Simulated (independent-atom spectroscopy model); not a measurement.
Calculated: specular X-ray reflectivity by Parratt recursion with Névot-Croce roughness and Henke factors; no beam divergence or background; θ is the grazing angle of incidence, not 2θ. Photon energy 17479.3 eV (λ = 0.7093 Å).

Question: A film of WS₂ lies on Si (density 2.33 g/cm³, roughness 0.48 nm). What thickness, density and surface roughness give this curve?

| θ (°) | log₁₀ R |
| --- | --- |
| 0.08 | -0.03 |
| 0.11 | -0.06 |
| 0.14 | -0.13 |
| 0.17 | -0.39 |
| 0.2 | -1.44 |
| 0.23 | -1.69 |
| 0.26 | -1.57 |
| 0.29 | -2.10 |
| 0.32 | -3.42 |
| 0.35 | -2.55 |
| 0.38 | -2.48 |
| 0.41 | -2.93 |
| 0.44 | -4.56 |
| 0.47 | -3.44 |
| 0.5 | -3.20 |
| 0.53 | -3.47 |
| 0.56 | -4.52 |
| 0.59 | -4.47 |
| 0.62 | -3.90 |
| 0.65 | -3.98 |
| 0.68 | -4.56 |
| 0.71 | -5.62 |
| 0.74 | -4.66 |
| 0.77 | -4.53 |
| 0.8 | -4.83 |
| 0.83 | -5.57 |
| 0.86 | -5.44 |
| 0.89 | -5.14 |
| 0.92 | -5.24 |
| 0.95 | -5.66 |
| 0.98 | -5.98 |
| 1.01 | -5.77 |
| 1.04 | -5.74 |
| 1.07 | -5.96 |
| 1.1 | -6.28 |
| 1.13 | -6.33 |
| 1.16 | -6.28 |
| 1.19 | -6.38 |
| 1.22 | -6.61 |
| 1.25 | -6.78 |
| 1.28 | -6.81 |
| 1.31 | -6.87 |
| 1.34 | -7.02 |
| 1.37 | -7.19 |
| 1.4 | -7.30 |
| 1.43 | -7.37 |
| 1.46 | -7.48 |
| 1.49 | -7.63 |
| 1.52 | -7.77 |
| 1.55 | -7.87 |
| 1.58 | -7.98 |
| 1.61 | -8.11 |
| 1.64 | -8.25 |
| 1.67 | -8.38 |
| 1.7 | -8.49 |
| 1.73 | -8.62 |
| 1.76 | -8.75 |
| 1.79 | -8.89 |

Answer: The curve was made with thickness 14.8 nm, density 6.85 g/cm³ and roughness 0.79 nm. In a fit the fringe spacing fixes the thickness, the fringe contrast, and the critical angle where the film's is the higher one, the density, and the decay at high angle the roughness. Three successive clear minima on this grid, from 0.83° to 1.13°, give λ/(2Δsin θ) ≈ 14 nm without a refraction correction.
